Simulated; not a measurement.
TiP4Si2:
```xyz
7
Lattice="3.5241 0.0000 0.0000 -1.7621 3.0520 0.0000 0.0000 0.0000 45.0000" Properties=species:S:1:pos:R:3 pbc="T T F"
P      0.0000     2.0347    17.9020
Si     1.7621     1.0173    18.8765
P      1.7621     1.0173    21.0860
Ti     0.0000     0.0000    22.5000
P      0.0000     2.0347    23.9140
Si     0.0000     2.0347    26.1235
P      1.7621     1.0173    27.0980
```
The layer is periodic in x and y and isolated along z.

Relaxed with r²SCAN+D4.

All from r²SCAN+D4 in a plane-wave PAW code, unless another level is named. Give the electronic character.

metallic.

And the work function?

5.22 eV.

Space group P-3m1 (MA2Z4 (octahedral core, outer Z over the far inner Z)-type). The layer was typed in or built on a layer type; whether it exists free-standing was not checked. The cell was relaxed with r²SCAN+D4 under the symmetry of its start; its stability against distortions is not shown here. The run is not spin-polarised.

Potentials: the later of the program's two PAW sets.
